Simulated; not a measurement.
Ta$_{2}$NTe$_{2}$:
```yaml
crystal:
  lattice:
    - [3.45220, 0.00000, 0.00000]
    - [-1.72610, 2.98969, 0.00000]
    - [0.00000, 0.00000, 39.00000]
  atoms:
    - { symbol: Te, position: [0.33333, 0.66667, 0.42130] }
    - { symbol: Ta, position: [0.66667, 0.33333, 0.47331] }
    - { symbol: N, position: [0.00000, 0.00000, 0.50000] }
    - { symbol: Ta, position: [0.33333, 0.66667, 0.52669] }
    - { symbol: Te, position: [0.66667, 0.33333, 0.57870] }
```
Free-standing layer in the xy plane with vacuum along z and no interaction between images.

Relaxed with PBE.

Task: All from plane-wave PAW PBE, unless another level is named. Give the electronic character.

Result: metallic.

Task: Next, the gap with spin–orbit coupling?

Result: none.

Task: Next, the work function?

Result: 3.91 eV.

Space group P-3m1 (M2XT2 MXene (fcc sites)-type). The layer was typed in or built on a layer type; whether it exists free-standing was not checked. Symmetry was held in the PBE relaxation; whether a distortion lowers the energy is not shown. The workflow began spin-polarised and lost its moments. Spin–orbit coupling is left out wherever it is not named.

Potentials: the later of the program's two PAW sets.
